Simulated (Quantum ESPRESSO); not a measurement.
**Quadrupole interaction in CsMgCl$_{3}$ (changed cell)**

```xyz
10
Lattice="7.2200 0.0000 0.0000 -3.6100 6.2527 0.0000 0.0000 0.0000 6.3052" Properties=species:S:1:pos:R:3 pbc="T T T"
Cs     0.0000     4.1685     4.7289
Cs     3.6100     2.0842     1.5763
Mg     0.0000     0.0000     0.0000
Mg     0.0000     0.0000     3.1526
Cl     3.6100     4.2889     4.7289
Cl     0.0000     1.9638     1.5763
Cl    -1.9093     5.2708     1.5763
Cl     5.5193     0.9819     4.7289
Cl     1.7007     0.9819     4.7289
Cl     1.9093     5.2708     1.5763
```
The cell was made here from a computed Materials Project entry: strained by +2 % along the unique axis and by -1 % across it, atoms relaxed (PBE without dispersion, pw.x of a modified build of Quantum ESPRESSO, symmetry kept). The parent is CsMgCl3 in P6₃/mmc; whether this form has been observed was not checked. Stability against distortions was not tested.

Principal values are ordered |Vxx| ≤ |Vyy| ≤ |Vzz|, η = (Vxx − Vyy)/Vzz, and C_Q = eQVzz/h is given by its size. Cores are frozen. Against all-electron runs on small test molecules, this scheme's |Vzz| missed by −3 to −9 % on Cl. Cs, Mg had no test against all-electron runs. Spin–orbit coupling is left out, a limit on Cs. The structure is static (0 K, no zero-point motion).

Quadrupole moments taken as inputs (sizes, barn, from the tables of PySCF and pymatgen): ¹³³Cs 0.00343, ²⁵Mg 0.199, ³⁵Cl 0.0817.

### Question
What do the calculations give at each independent site (field gradients by a PBE PAW density (pw.x of Quantum ESPRESSO, JTH datasets) with the all-electron reconstruction of Petrilli and co-workers, 25 Ha, k-mesh 4×4×4 through Γ)?

### Answer
```json
[
 {"site": "Cs (atoms 1, 2)", "site symmetry": "-6m2", "Vzz (10²¹ V/m²)": "3.88", "η_Q": "0.00", "∣C_Q∣ (MHz)": "0.32 (¹³³Cs)"},
 {"site": "Mg (atoms 3, 4)", "site symmetry": "-3m", "Vzz (10²¹ V/m²)": "-0.48", "η_Q": "0.00", "∣C_Q∣ (MHz)": "2.32 (²⁵Mg)"},
 {"site": "Cl (atoms 5, 6, 7, 8, 9, 10)", "site symmetry": "mm2", "Vzz (10²¹ V/m²)": "-4.79", "η_Q": "0.02", "∣C_Q∣ (MHz)": "9.47 (³⁵Cl)"}
]
```
